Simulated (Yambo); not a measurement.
Yambo run on a free-standing CuI monolayer (symmetry P-3m1, slab cell 16.8 Å high). The wavefunctions come from this Quantum ESPRESSO step (PBEsol, PseudoDojo standard norm-conserving files, scalar-relativistic):

```
&CONTROL
  calculation = 'nscf'
  pseudo_dir = './pseudo'
  outdir = './out'
/
&SYSTEM
  ibrav = 0
  nat = 4
  ntyp = 2
  ecutwfc = 92.0
  ecutrho = 368.0
  occupations = 'fixed'
  force_symmorphic = .true.
  nbnd = 131
  assume_isolated = '2D'
/
&ELECTRONS
  conv_thr = 4e-09
  diago_full_acc = .true.
  diago_thr_init = 1e-08
/
ATOMIC_SPECIES
Cu 63.5460 Cu.upf
I 126.9045 I.upf
CELL_PARAMETERS angstrom
  4.065162647204   0.000000000000   0.000000000000
 -2.032581323602   3.520534122994   0.000000000000
  0.000000000000   0.000000000000  16.800000000000
ATOMIC_POSITIONS crystal
Cu   0.666666667000   0.333333333000   0.040060544400
Cu   0.000000000333   0.000000000000  -0.040060544400
I   0.000000000333   0.000000000000   0.112262877900
I   0.666666667000   0.333333333000  -0.112262877900
K_POINTS automatic
6 6 1 0 0 0
```

Yambo input:

```
rim_cut
gw0
dyson
el_el_corr
HF_and_locXC
ppa
em1d
rim_w
RandQpts= 1000000
RandGvec= 2 Ry
CUTGeo= "slab z"
EXXRLvcs= 92 Ry
VXCRLvcs= 368 Ry
Chimod= "HARTREE"
% BndsRnXp
 9 | 130 |
%
NGsBlkXp= 6 Ry
% LongDrXp
 1.0 | 1.0 | 0.0 |
%
RandGvecW= 847 mRy
PPAPntXp= 27.2114 eV
% GbndRnge
 1 | 130 |
%
GTermKind= "BG"
DysSolver= "n"
ExtendOut
% QPkrange
 1 | 1 | 26 | 27 |
 4 | 4 | 26 | 27 |
 7 | 7 | 26 | 27 |
%
```

k points by index: 1 = Γ, 4 = M, 7 = K.

Resulting energies as the program prints them:

```
#    K-point    Band    Eo [eV]    E [eV]    E-Eo [eV]    Vxc [eV]    Vnlxc [eV]    Sc|Eo [eV]    Sc|E [eV]    dSc/dw|Eo [eV]    Re(Z)    Im(Z)
#
    1    26    0.000000    -0.877081    -0.877081    -20.56018    -25.05960    3.338828    3.622342    -8.793423    0.755763    -0.002407
    1    27    2.126071    2.979271    0.853200    -9.610668    -5.663341    -2.895589    -3.094126    -6.330317    0.811264    -0.002235
    4    26    -0.241414    -1.161254    -0.919839    -24.22855    -29.87532    4.402967    4.726928    -9.580616    0.739593    -0.002437
    4    27    2.874527    3.814122    0.939595    -11.21281    -7.138822    -2.898996    -3.134389    -6.815483    0.799696    -0.002291
    7    26    -0.625910    -1.588626    -0.962715    -27.60297    -34.47783    5.540906    5.912152    -10.48965    0.721758    -0.002556
    7    27    3.388244    4.127753    0.739509    -11.54430    -8.118908    -2.500246    -2.685887    -6.829042    0.799378    -0.002267
```
(The two width columns are left out.) Convergence of these settings isn't established.

Spin-orbit coupling is not included.

Geometry relaxed with PBEsol.

This is a model layer cut from the bulk structure; whether it is stable on its own was not checked.
